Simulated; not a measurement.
Question: Al2Pt (fluorite or antifluorite type, Fm-3m) is relaxed with r²SCAN (plane waves, PAW). What lattice parameters of the conventional cell result?

Answer: a = 5.904 Å.

Symmetry was held in the r²SCAN relaxation. No spin polarisation was allowed. Spin–orbit coupling is left out wherever it is not named.

Potentials: the later of the program's two PAW sets.
